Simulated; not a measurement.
Mn3Ga:
```xyz
8
Lattice="2.8239 -4.6720 0.0000 2.8239 4.6720 0.0000 0.0000 0.0000 4.3958" Properties=species:S:1:pos:R:3 pbc="T T T"
Mn     1.4110     0.8712     3.2968
Mn     4.2369    -0.8712     1.0989
Mn     2.8239    -3.2068     1.0989
Mn     2.8239     3.2068     3.2968
Mn     4.2369     0.8712     3.2968
Mn     1.4110    -0.8712     1.0989
Ga     2.8239    -1.5005     3.2968
Ga     2.8239     1.5005     1.0989
```
The run is spin-polarised; directions of the spins, atom by atom: ↑ ↑ ↓ ↓ ↑ ↑ 0 0.

Relaxed with r²SCAN.

Question: Give the Bader charges and basin volumes of the independent atoms, DFT-r²SCAN with PAW potentials.

Answer: 

```json
[
 {"atom": "Mn1", "Bader charge (e)": "+0.25", "Bader volume (Å³)": "13.5"},
 {"atom": "Mn3", "Bader charge (e)": "+0.12", "Bader volume (Å³)": "13.9"},
 {"atom": "Ga7", "Bader charge (e)": "-0.62", "Bader volume (Å³)": "17.1"}
]
```

Space group Cmcm. The first step of the workflow began from a Materials Project structure, measured or hypothetical; the Crystallography Open Database copy checked does not list it. Its standing as an ambient phase is unchecked. The r²SCAN relaxation kept the symmetry of its start, as lowered by the spin order; its stability against distortions is not shown here. Spin order of the final state: ferrimagnetic, chosen from 5 collinear starts compared on coarse meshes (ties went to the first, and starts can fall back to one state), not a proven ground state. The cell before the spin order was set is hexagonal (P6₃/mmc), with all Mn atoms equivalent; the collinear order splits them into two kinds and lowers the symmetry to Cmcm. Hexagonal Mn3Ga is known for a non-collinear triangular order, which was not tried. The program gave a warning on the electronic state, which may not be the lowest.

Potentials: the later of the program's two PAW sets.
